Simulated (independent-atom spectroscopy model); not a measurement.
# BaMgMnO₃: photoelectron survey

Material: BaMgMnO₃, density 5.092 g/cm³ (from a DFT-relaxed cell). Simulated without chemical shifts from Dirac-Slater cross sections, dipole angular factors and TPP-2M paths; analyser transmission is flat. The TPP-2M gap parameter is set to 0, which shortens the paths if the solid is an insulator. Listed are full shells bound by more than 14 eV, with kinetic energy above 150 eV and area above 1 % of the strongest (a doublet is listed only if both partners pass the cuts on binding and kinetic energy, and then whole if its stronger partner passes 1 %); Auger lines and the 2s levels of N, O and F are left out, and shallow levels are bands in real solids.

Input settings:

```yaml
task: "xps"
elements: ["Ba", "Mg", "Mn", "O"]
counts: [1, 1, 1, 3]
density: 5.092   # g/cm^3
photon_energy: 1486.7   # eV
source_analyser_angle: 45   # deg
valence_electrons: 29
tpp_gap_parameter: 0.0   # eV
```

Conditions: photon energy 1486.7 eV, 45° between source and analyser.

Peaks as binding energy (eV) (assignment, relative intensity): 14.8 (Ba 5p3/2, 2.5), 17.0 (Ba 5p1/2, 1.3), 30.3 (Ba 5s, 1.3), 47.2 (Mn 3p, 9.1), 49.3 (Mg 2p, 2.3), 82.3 (Mn 3s, 3.9), 88.6 (Mg 2s, 3.3), 89.9 (Ba 4d5/2, 22.0), 92.6 (Ba 4d3/2, 15.2), 178.6 (Ba 4p3/2, 15.6), 192.0 (Ba 4p1/2, 7.6), 253.5 (Ba 4s, 5.9), 532.0 (O 1s, 37.6), 638.7 (Mn 2p3/2, 38.2), 649.9 (Mn 2p1/2, 19.6), 769.1 (Mn 2s, 14.9), 780.5 (Ba 3d5/2, 100.0), 795.7 (Ba 3d3/2, 68.3), 1063.0 (Ba 3p3/2, 31.8), 1137.0 (Ba 3p1/2, 13.0), 1293.0 (Ba 3s, 5.9), 1303.0 (Mg 1s, 16.6).

Q: How do the shares of the listed intensity compare with the atomic fractions?

A: Ba: 66.6 % of the intensity, 16.7 % of the atoms; Mn: 19.6 % of the intensity, 16.7 % of the atoms; O: 8.6 % of the intensity, 50.0 % of the atoms; Mg: 5.1 % of the intensity, 16.7 % of the atoms. Subshell cross sections and mean free paths differ from peak to peak.
